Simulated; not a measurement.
Input file for the program:

Input:
```yaml
crystal:
  lattice:
    - [3.5219761903, 0.0, 0.0]
    - [0.0, 3.5219761903, 0.0]
    - [0.0, 0.0, 3.5219761903]
  atoms:
    - { symbol: Sc, position: [0.5, 0.5, 0.5] }
    - { symbol: Cd, position: [0.0, 0.0, 0.0] }
kpoints:
  mp_grid: { grid: [12, 12, 12] }
  band_path:
    path:
      - [[0.0, 0.0, 0.0], [0.0, 0.5, 0.0], [0.5, 0.5, 0.0], [0.0, 0.0, 0.0], [0.5, 0.5, 0.5], [0.0, 0.5, 0.0]]  # Γ-X-M-Γ-R-X
      - [[0.5, 0.5, 0.5], [0.5, 0.5, 0.0]]  # R-M
    npoints: 18
hamiltonian:
  xc: r2scan
  pseudopotentials: { kind: paw }
scf:
  n_extra_bands: 8
  convergence: { dr2_threshold: 0.0000000001 }
  occupations: { method: gaussian, width: 0.1 }
checkpoint: { write: metal.run }
output:
  forces: true
  stress: true
  eigenvalues: true
  cutoff_correction: 700 eV
  dos:
    e_range: [-15.0, 12.0]
    de: 0.05
    nscf_kmesh: { grid: [18, 18, 18] }
    projected: { site_lists: { cell: [Cd, Sc] } }
```

Output (shortened):

```
Pseudopotential: Sc, paw, valence charge 11
Pseudopotential: Cd, paw, valence charge 20
Functional definition: r2SCAN
Crystal: 2 atoms, lattice volume = 43.688 Å³
Basis set: ecut = 500 eV, 1141 PW (Γ), exchange–correlation on 108×108×108 points (64 copies of the dense FFT grid, shifted against one another)
Bands: 24, of which v1, the nominal top of the filled ones, is band 16 counted from 1 (15 counted from 0)
Symmetry: 48 space group operations
Space group: Pm-3m (ITA 221), of the structure as read, at distance tolerance 3.5e-5 Å
k-points: 84 of 1728
SCF iter   1: F=—  HF=-10409.443888 eV  |F-HF|=—  |Δ(HF+E_count)|=         —  Δρ=1.23e-2  dr2=9.97e-2  dr2_τ=7.31e-3  ethr=1.77e-3  ⟨swp⟩=5.1  Hψ=7871  notcnv=0  defer=7
preconditioner: auto → Kerker (q_TF=auto, 2.577 Å⁻¹)
SCF iter   2: F=—  HF=-10409.448416 eV  |F-HF|=—  |Δ(HF+E_count)|=   4.53e-3  Δρ=5.27e-3  dr2=2.23e-2  dr2_τ=6.20e-4  ethr=3.22e-4  ⟨swp⟩=2.0  Hψ=3169  notcnv=0  defer=216
SCF iter   3: F=—  HF=-10409.443822 eV  |F-HF|=—  |Δ(HF+E_count)|=   4.59e-3  Δρ=1.58e-3  dr2=1.21e-3  dr2_τ=1.09e-4  ethr=7.20e-5  ⟨swp⟩=2.0  Hψ=2425  notcnv=0  defer=216
SCF iter   4: F=—  HF=-10409.444155 eV  |F-HF|=—  |Δ(HF+E_count)|=   3.33e-4  Δρ=3.32e-4  dr2=5.51e-5  dr2_τ=1.21e-6  ethr=3.90e-6  ⟨swp⟩=3.0  Hψ=2599  notcnv=0  defer=216
SCF iter   5: F=—  HF=-10409.444178 eV  |F-HF|=—  |Δ(HF+E_count)|=   2.25e-5  Δρ=7.03e-5  dr2=8.45e-7  dr2_τ=2.50e-7  ethr=1.78e-7  ⟨swp⟩=2.3  Hψ=2616  notcnv=0  defer=216
SCF iter   6: F=—  HF=-10409.444170 eV  |F-HF|=—  |Δ(HF+E_count)|=   7.44e-6  Δρ=1.32e-5  dr2=4.54e-8  dr2_τ=2.86e-9  ethr=2.72e-9  ⟨swp⟩=2.0  Hψ=2737  notcnv=0  defer=216
SCF iter   7: F=—  HF=-10409.444170 eV  |F-HF|=—  |Δ(HF+E_count)|=   7.15e-8  Δρ=3.16e-6  dr2=3.71e-9  dr2_τ=1.85e-10  ethr=1.47e-10  ⟨swp⟩=2.0  Hψ=2700  notcnv=0  defer=216
SCF iter   8: F=—  HF=-10409.444170 eV  |F-HF|=—  |Δ(HF+E_count)|=   1.76e-9  Δρ=1.13e-6  dr2=2.95e-10  dr2_τ=2.53e-11  ethr=1.20e-11  ⟨swp⟩=2.0  Hψ=3016  notcnv=0  defer=216
SCF iter   9: F=-10409.444170 eV  HF=-10409.444170 eV  |F-HF|=3.27e-11  |Δ(HF+E_count)|=  3.18e-10  Δρ=2.89e-7  dr2=3.43e-11  dr2_τ=7.34e-13  ethr=1.00e-12  ⟨swp⟩=8.0  Hψ=7152  notcnv=0
SCF 1 converged in 9 iterations: F = -10409.444170 eV  dr2 = 3.43e-11
NSCF: frozen V_eff on 110 k-points
NSCF: frozen V_eff on 220 k-points
SCF converged after 9 iterations
Free energy (F): -10409.444170 eV
Harris-Foulkes:  -10409.444170 eV  (|F-HF|=3.27e-11)
Internal energy: -10409.435726 eV  (E = F + TS)
E sigma→0 (E₀):  -10409.439948 eV
Entropy (-TS):   -0.008445 eV (-4.222 meV/atom)
Estimated correction to a cutoff of 700 eV: -0.006249 eV
Fermi energy:    12.644447 eV
--- Per-component energies (eV) ---
  E_band       = -600.348666
  E_kinetic    = 765.701762
  E_local      = -3975.560587  (includes V_loc(G=0)·N_el)
  E_nonlocal   = 112.340610
  E_hartree    = 1768.362828
  E_xc         = -270.168841
  E_vxc        = -390.827511  (∫ρ·V_xc dr)
  E_paw        = -5066.103247  (= ΣΔE_a)
  E_vpaw       = -676.150618  (= ΣTr[D̂ρ^β])
  E_aug_tail   = 0.000010  (compensation charges beyond the density's cutoff)
  E_vtau       = 27.422241  (kinetic-family band-sum trace: ∫τ·v_τ [+ j·A + Jᵃ·Aᵃ] dr)
  E_ewald      = -3743.204998
  E_core_change = -0.803263  (= ΣΔE_core)
  E_smearing   = -0.008445  (= −TS)
  E_closure    = 0.000000  (closes the sum)
  Σ components = -10409.444170   (vs F -10409.444170, Δ=0.00e0)
  [band-id]    e_kinetic+e_local+e_nonlocal+2·e_hartree+e_vxc+e_vpaw+e_augmentation_tail+e_vtau = -600.348436   (vs E_band -600.348666, Δ=2.30e-4)
--- Forces (eV/Å), atoms counted from 1 ---
  atom   1  Sc     0.00000000     0.00000000     0.00000000
  atom   2  Cd     0.00000000     0.00000000     0.00000000
  max |Σ_I F_I| component: 0.0 eV/Å
--- Stress (GPa, compression-positive) ---
        0.005313       0.000000       0.000000
        0.000000       0.005313       0.000000
        0.000000       0.000000       0.005313
  P = ⅓ Tr σ = 0.0053 GPa (0.053 kbar)
--- Band table (eV; the first three rows and the last of 84) ---
  k-point 0: bands = ["-92.9577", "-53.0686", "-53.0686", "-53.0686", "-39.6266", "-17.2035", "-17.2035", "-17.2035", "3.3399", "3.3399", "3.8097", "3.8097", "3.8097", "4.8304", "12.8687", "12.8687", "15.2195", "15.2195", "15.2195", "17.8018", "17.8018", …
  k-point 1: bands = ["-92.9577", "-53.0689", "-53.0686", "-53.0686", "-39.6260", "-17.2108", "-17.2029", "-17.2029", "3.3464", "3.3665", "3.8007", "3.8007", "3.8123", "4.9322", "12.8179", "12.8709", "15.0381", "15.0381", "15.2141", "17.3240", "18.0952", …
  k-point 2: bands = ["-92.9576", "-53.0697", "-53.0686", "-53.0686", "-39.6246", "-17.2309", "-17.2015", "-17.2015", "3.3640", "3.4365", "3.7761", "3.7761", "3.8191", "5.2393", "12.5676", "12.8767", "14.6553", "14.6553", "15.1992", "16.4629", "18.8154", …
  k-point 83: bands = ["-92.9572", "-53.0721", "-53.0721", "-53.0721", "-39.6034", "-17.2859", "-17.2859", "-17.2859", "3.4523", "3.4523", "3.4523", "4.1105", "4.1105", "11.0061", "11.0061", "11.0061", "14.0884", "15.8662", "15.8662", "17.3325", "17.3325", …
```

Cost: about 17 core-seconds (a rough figure) on shared cores.

The workflow started from a Materials Project entry (that database holds measured and hypothetical structures alike); the Crystallography Open Database copy checked does not list it. With Sc and Cd taken as one species the cell has the higher symmetry Im-3m, so it may be an ordered model of a mixed-site phase. Its standing as an ambient phase is unchecked. The cell was relaxed with r²SCAN under the symmetry of its start; whether a distortion lowers the energy is not shown. No spin polarisation was allowed. Spin–orbit coupling is left out wherever it is not named.

Potentials: the later of the program's two PAW sets.

The program is a plane-wave DFT code.
